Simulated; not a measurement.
Here is the system:

CdSn2O:
```cif
data_CdOSn2
_chemical_formula_sum 'Cd1 O1 Sn2'
_space_group_name_H-M_alt 'P 1'
_space_group_IT_number 1
_cell_length_a 7.60038
_cell_length_b 7.60038
_cell_length_c 7.60038
_cell_angle_alpha 29.821
_cell_angle_beta 29.821
_cell_angle_gamma 29.821
loop_
_space_group_symop_operation_xyz
  'x, y, z'
loop_
_atom_site_label
_atom_site_type_symbol
_atom_site_fract_x
_atom_site_fract_y
_atom_site_fract_z
_atom_site_occupancy
Cd1 Cd 0.97039 0.97039 0.97039 1
O1 O 0.86571 0.86571 0.86571 1
Sn1 Sn 0.52526 0.52526 0.52526 1
Sn2 Sn 0.38861 0.38861 0.38861 1
```

This is the r²SCAN-relaxed structure.

**Question.** All from DFT-r²SCAN with PAW potentials, unless another level is named. Give the electronic character.

**Answer.** metallic (no gap).

**Question.** Next, the formation energy from the elements (no fitted shifts)?

**Answer.** -0.27 eV/atom.

**Question.** Predict the density of states at the Fermi level.

**Answer.** 0.45 states/eV per atom (mean over ±0.08 eV).

Space group R3m. The start of the workflow was typed in or built on a structure type; neither database checked (COD, Materials Project) lists it. Its standing as an ambient phase is unchecked. Symmetry was held in the r²SCAN relaxation; whether a distortion lowers the energy is not shown. The volume moved by 23 % from the start of the relaxation. The references are the lowest solids computed at this level, not always the standard phases (solids in place of the gases). Spin–orbit coupling is left out wherever it is not named.

Potentials: the earlier of the program's two PAW sets. The files were generated under PBE; for other functionals the program regenerates the frozen cores, and for LDA and PBEsol the local potential too.
